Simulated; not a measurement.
An acoustic mirror alternates quarter-wave layers of high and low impedance; the larger the ratio, the fewer layers.

The yardstick is SiO2 (P3₂21, hP9). Each row is paired with the reference. Frequency 3.5 GHz, 2 pairs, polycrystalline averages.

Levels of theory: density: r²SCAN, relaxed cell; longitudinal speed: r²SCAN, elastic tensor, Hill average.

Model phases, started by placing the elements on a structure type or from a typed cell, with no claim that they are known: BBi (zinc blende). Runs started from generated or typed cells of the structure named: CdTe; InAs; InP; GaSb; CdSe; 3C-SiC; ZnSe; GaN. Magnetic at some levels of our runs and not at others: VSi2. Run without spin polarisation: VSi2, Ni3Si. Spin–orbit coupling is left out unless named.

Definitions used: Z = ρ v_l; layer = v_l/4f; ratio = larger Z over smaller Z; isolation ≈ 20 × 2 × log₁₀(ratio), up to a constant set by the substrate.

```
crystal                       density (g/cm³)  v_l (km/s)  impedance (MRayl)  quarter wave (nm)  impedance ratio  isolation (dB)
----------------------------  ---------------  ----------  -----------------  -----------------  ---------------  --------------
CdTe (zinc blende)                       5.65        3.23              18.25                231            1.139               2
InAs (zinc blende)                       5.53        4.17              23.06                298            1.439               6
SiO2 (P3₁21, hP9)                        2.64        6.07              16.02                434            1.000               0
BBi (zinc blende)                        8.82        4.38                  ?                  ?                ?               ?
InP (zinc blende)                        4.70        4.93              23.17                352            1.446               6
GaSb (zinc blende)                       5.52        4.26              23.52                304            1.468               7
RuSi (P2₁3)                              8.24        6.73              55.46                481            3.462              22
CdSe (zinc blende)                       5.51        3.61                  ?                  ?                ?               ?
3C-SiC                                   3.22       12.44              40.06                889            2.501              16
VSi2 (P6₂22)                             4.75        9.25              43.94                661            2.743              18
ZnSe (zinc blende)                       5.27        4.47              23.56                319            1.471               7
Ni3Si (Cu3Au type)                       8.15        7.03              57.29                502            3.576              22
GaN (zinc blende)                        6.11        7.53              46.01                538            2.872              18
SiO2 (P3₂21, hP9), reference             2.64        6.07              16.02                434            1.000               0
```

### Question
What belongs in the gaps?

### Answer

- CdSe: Z = 5.51 × 3.61 = 19.89 MRayl; quarter wave: 3.61 km/s/(4 × 3.5 GHz) = 258 nm; impedance ratio: larger of 19.89/16.02 and its inverse = 1.242; isolation: 20 × 2 × log₁₀(1.242) = 4 dB.
- BBi (zinc blende): Z = 8.82 × 4.38 = 38.63 MRayl; quarter wave: 4.38 km/s/(4 × 3.5 GHz) = 313 nm; impedance ratio: larger of 38.63/16.02 and its inverse = 2.411; isolation: 20 × 2 × log₁₀(2.411) = 15 dB.

Ranking by impedance ratio, highest first: Ni3Si (3.576 ± 0.11) ≈ RuSi (3.462 ± 0.11), GaN (2.872 ± 0.091), VSi2 (2.743 ± 0.087), 3C-SiC (2.501 ± 0.079) ≈ BBi (zinc blende) (2.411 ± 0.076), ZnSe (1.471 ± 0.047) ≈ GaSb (1.468 ± 0.046) ≈ InP (1.446 ± 0.046) ≈ InAs (1.439 ± 0.046), CdSe (1.242 ± 0.039), CdTe (1.139 ± 0.036), SiO2 (P3₁21, hP9) (1.000 ± 0.032). The ± follows from allowances picked for this note (density 1 %, longitudinal speed 3 %), carried to first order and added in quadrature, each row's own inputs moving alone; ≈ joins neighbours closer than their two ± added in quadrature. At the edge of that rule, so that a last digit could turn the call: VSi2 and GaN.

Sputtered films are textured or amorphous and softer than these crystals; shear waves need a mirror of their own. Where several phases of a formula are at hand, those over 0.1 eV/atom above the lowest were not drawn (by r²SCAN where it compared them, else by the largest value; a layered or molecular lowest phase counts only with a dispersion term); other phases could lie lower still. Rows are a sample by related chemistry or structure, familiar materials first, kept where one row at least reaches a ratio of 2.5. Limits of the draw: impedance over 8 MRayl; for moduli and speeds, an anisotropy index under 2.5, no layered crystals; no unfamiliar magnets, and cubic perovskites only if shown or known to be stable. As a rule kept out of such tables: 4f compounds, open-shell compounds run without a Hubbard term, cells found unstable in the tests at hand, cells close to a higher symmetry, and runs set to a pressure or over 12 % in volume from the crystal's fullest run.
